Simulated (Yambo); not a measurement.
Yambo run on SiBr3 (space group C2/m, No. 12). The wavefunctions are PBEsol (Quantum ESPRESSO, PseudoDojo norm-conserving, 46 Ry, scalar-relativistic) ones on a 2×2×2 mesh (25 occupied bands); a = b = 6.621 Å, c = 7.503 Å, α = β = 98.94°, γ = 119.73°.

Yambo input:

```
rim_cut
gw0
dyson
el_el_corr
HF_and_locXC
ppa
em1d
RandQpts= 1000000
RandGvec= 1 Ry
EXXRLvcs= 46 Ry
VXCRLvcs= 184 Ry
Chimod= "HARTREE"
% BndsRnXp
 1 | 393 |
%
NGsBlkXp= 2 Ry
% LongDrXp
 1.0 | 1.0 | 1.0 |
%
PPAPntXp= 27.2114 eV
% GbndRnge
 1 | 393 |
%
GTermKind= "BG"
DysSolver= "n"
ExtendOut
% QPkrange
 2 | 2 | 25 | 26 |
 6 | 6 | 25 | 25 |
%
```

k points by index: 2 = (0, 0, -0.5), 6 = (-0.5, -0.5, -0.5).

Table of the .qp output:

```
#    K-point    Band    Eo [eV]    E [eV]    E-Eo [eV]    Vxc [eV]    Vnlxc [eV]    Sc|Eo [eV]    Sc|E [eV]    dSc/dw|Eo [eV]    Re(Z)    Im(Z)
#
    2    25    -0.005494    -0.930526    -0.925032    -12.44044    -15.50128    1.944500    2.135812    -5.627126    0.828640    -0.001315
    2    26    3.816500    5.038001    1.221501    -10.88082    -6.540967    -2.883206    -3.118349    -5.237778    0.838583    -0.001239
    6    25    0.000000    -0.924402    -0.924402    -12.54062    -15.61608    1.959447    2.151054    -5.639604    0.828326    -0.001320
```
(The two width columns are left out.) Convergence of these settings isn't established.

Spin-orbit coupling is not included.

Geometry relaxed with PBE+D3(BJ).
